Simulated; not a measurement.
# Relaxing Sb₂Au

These are results of DFT PBE, scalar-relativistic, plane waves, PAW, not measurements. Run with 420 eV cutoff, 10×10×10 k-mesh, Gaussian smearing of 0.10 eV, no spin polarisation.

What was changed in In2Au: In → Sb on all its sites, cell and atoms relaxed.

A cell with an odd number of electrons and no spin polarisation is a metal by construction and may be lower with spin. Spin–orbit coupling is left out, which can shift energies with elements as heavy as these.

Input:

```yaml
crystal:
  lattice:
    - [0.0, 3.4495006946, 3.4495006946]
    - [3.4495006946, 0.0, 3.4495006946]
    - [3.4495006946, 3.4495006946, 0.0]
  atoms:
    - { symbol: Sb, position: [0.25, 0.25, 0.25] }
    - { symbol: Sb, position: [0.75, 0.75, 0.75] }
    - { symbol: Au, position: [0.0, 0.0, 0.0] }
basis:
  ecutwfc: 420
kpoints:
  mp_grid: { grid: [10, 10, 10] }
hamiltonian:
  xc: pbe
scf:
  occupations: { method: gaussian, width: 0.1 }
output:
  forces: true
  stress: true
  eigenvalues: true
relax:
  adjacent_minimum: "off"
  f_tol: 0.01
  max_steps: 60
  cell: { stress_tol: 0.1 }
```

F is the free energy. Steps run on the plane waves of an earlier cell, but the last one, and at times one on the way, on a freshly chosen basis, so a repeated geometry can differ a little in energy.

Steps:

| step | F − F(1) (eV) | largest force component (eV/Å) | V (Å³/atom) | P (GPa) |
| --- | --- | --- | --- | --- |
| 1 | 0.0000 | 0.000 | 27.364 | -0.54 |
| 2 | -0.0005 | 0.000 | 26.974 | 0.48 |
| 3 | -0.0012 | 0.000 | 27.156 | -0.01 |
| 4 | -0.0011 | 0.000 | 27.156 | -0.01 |

Relaxed structure:

```xyz
3
Lattice="0.0000 3.4407 3.4407 3.4407 0.0000 3.4407 3.4407 3.4407 0.0000" Properties=species:S:1:pos:R:3 pbc="T T T"
Sb    1.7204    1.7204    1.7204
Sb    5.1611    5.1611    5.1611
Au    0.0000    0.0000    0.0000
```

Symmetry: Fm-3m, No. 225, cubic system. Conventional cell: a = 6.881 Å, b = 6.881 Å, c = 6.881 Å, α = 90.00°, β = 90.00°, γ = 90.00°. Sb (site symmetry -43m) is surrounded by 4 Au at 2.98 Å. Au (site symmetry m-3m) has 8 Sb at 2.98 Å as nearest neighbours.

The run converged. The run took of the order of 50 core-seconds.